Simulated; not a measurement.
Starting cell, Bi2Se3 (Bi2Te3 type, space group R-3m):

```xyz
5
Lattice="2.0408 1.1782 9.2214 -2.0408 1.1782 9.2214 0.0000 -2.3565 9.2214" Properties=species:S:1:pos:R:3 pbc="T T T"
Bi     0.0000     0.0000    11.1170
Bi     0.0000     0.0000    16.5470
Se     0.0000     0.0000     0.0000
Se     0.0000     0.0000     5.7490
Se     0.0000     0.0000    21.9151
```

Scan: atom 1 (Bi, nearest neighbour Se at 2.835 Å; its periodic images, 4.08 Å or more away, move with it) is displaced along Cartesian [111], direction (0.577, 0.577, 0.577) in Cartesian axes, by s. The other atoms stay.

All values below come from PBEsol-D3(BJ) (plane waves to 420 eV, PAW, scalar-relativistic). k mesh 8×8×8 (Γ-centred), Fermi-Dirac smearing 0.05 eV. Energies are smeared free energies. With partly filled bands, energies and forces of such displacements shift with the k mesh and the smearing. At this level Bi2Se3 has a gap of only 0.03 eV, less than the smearing width; measurements give a larger one. Bi2Se3 was relaxed with its symmetry unable to fall. Spin-orbit coupling is left out, though Bi is heavy. The PAW data are the program's earlier set. The zero of ΔE is the undisplaced structure. The last digit holds for this mesh only.

```csv
s (Å),ΔE (meV/cell)
-0.570,withheld
-0.456,529.6
-0.342,296.8
-0.228,132.6
-0.114,33.6
0.000,0.0
0.114,35.6
0.228,148.4
0.342,349.9
0.456,654.1
0.570,1075.5
```

### Question
Fit a polynomial form (powers 2, 3, 4) to the given rows and predict ΔE at s = -0.570.

### Answer
Least squares on the 10 given rows: ΔE = (2671)·s² + (653.5)·s³ + (825.3)·s⁴, in meV/cell with s in Å; root-mean-square residual 0.55 meV/cell. At -0.570 the fit gives 833.9 meV/cell; the calculation gives 837.9 meV/cell, so the extrapolation is off by -4.0 (-0.5 %). The quadratic term alone would give 867.8 meV/cell.

(A displaced cell: forces are minus the slopes of the energy, force constants its curvatures, and phonons follow from these.)
